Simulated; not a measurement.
CsGeBr3:
```xyz
5
Lattice="5.5997 0.0000 0.0000 0.0000 5.5997 0.0000 0.0000 0.0000 5.5997" Properties=species:S:1:pos:R:3 pbc="T T T"
Cs     0.0000     0.0000     0.0000
Ge     2.7998     2.7998     2.7998
Br     2.7998     2.7998     0.0000
Br     0.0000     2.7998     2.7998
Br     2.7998     0.0000     2.7998
```

Relaxed with PBE.

Question: Which orbitals make up the states near the band edges in DFT-PBE with PAW potentials?

Answer: Top 1 eV of the valence band: Br 4p 59 %, Ge 4s 26 %, Ge 4p 11 %. Bottom 1 eV of the conduction band: Ge 4p 77 %, Br 4p 11 %, Br 4s 8 %. Projections are on Löwdin-orthogonalised atomic valence shells; empty p or d shells of many metals are not among them.

Question: Tabulate the density of states.

Answer: States/eV per cell of 5 atoms, in 0.25 eV bins, energy from the valence-band maximum.

```
E (eV)  total  Br 4p  Ge 4p  Cs 6s
------  -----  -----  -----  -----
-7.85    1.48   0.23   0.02   0.00
-7.60    0.55   0.09   0.01   0.00
-7.35    0.27   0.03   0.01   0.00
-7.10    0.08   0.01   0.00   0.00
-6.85    0.00   0.00   0.00   0.00
-6.60    0.00   0.00   0.00   0.00
-6.35    0.00   0.00   0.00   0.00
-6.10    0.00   0.00   0.00   0.00
-5.85    0.00   0.00   0.00   0.00
-5.60    0.00   0.00   0.00   0.00
-5.35    0.00   0.00   0.00   0.00
-5.10    0.00   0.00   0.00   0.00
-4.85    1.00   0.67   0.32   0.00
-4.60    4.56   3.07   1.41   0.00
-4.35    2.73   1.86   0.78   0.00
-4.10    2.08   1.46   0.53   0.00
-3.85    2.33   1.67   0.51   0.01
-3.60    2.89   2.20   0.41   0.09
-3.35    5.98   5.05   0.36   0.32
-3.10    3.73   3.38   0.19   0.03
-2.85    6.44   6.09   0.16   0.01
-2.60    7.72   7.52   0.06   0.01
-2.35   10.30   9.89   0.17   0.02
-2.10   11.10  10.70   0.14   0.03
-1.85    6.35   5.98   0.10   0.02
-1.60    1.97   1.46   0.13   0.01
-1.35    1.32   0.87   0.13   0.00
-1.10    0.92   0.58   0.10   0.00
-0.85    0.43   0.25   0.05   0.00
-0.60    0.12   0.07   0.02   0.00
-0.35    0.03   0.02   0.00   0.00
-0.10    0.00   0.00   0.00   0.00
0.15     0.00   0.00   0.00   0.00
0.40     0.00   0.00   0.00   0.00
0.65     0.00   0.00   0.00   0.00
0.90     0.28   0.01   0.23   0.00
1.15     0.82   0.06   0.65   0.00
1.40     1.56   0.17   1.20   0.01
1.65     2.12   0.29   1.57   0.01
1.90     1.92   0.32   1.36   0.01
2.15     1.20   0.23   0.83   0.00
2.40     1.10   0.23   0.74   0.00
2.65     1.10   0.25   0.73   0.00
2.90     1.23   0.30   0.79   0.00
3.15     1.50   0.38   0.95   0.01
3.40     1.65   0.38   0.89   0.18
3.65     1.32   0.29   0.62   0.23
3.90     1.13   0.27   0.58   0.12
4.15     2.42   0.44   0.88   0.39
4.40     3.14   0.69   1.38   0.30
4.65     4.55   0.76   1.45   0.58
4.90     5.69   0.48   0.72   1.34
5.15     6.06   0.19   0.17   1.06
5.40     8.92   0.19   0.25   0.39
```

Space group Pm-3m (cubic perovskite). The workflow started from a Materials Project entry (that database holds measured and hypothetical structures alike); the Crystallography Open Database copy checked does not list it. Whether it is the stable phase at ambient conditions was not checked. The cell was relaxed with PBE under the symmetry of its start; its stability against distortions is not shown here. Spin–orbit coupling is left out wherever it is not named.

Potentials: the later of the program's two PAW sets.
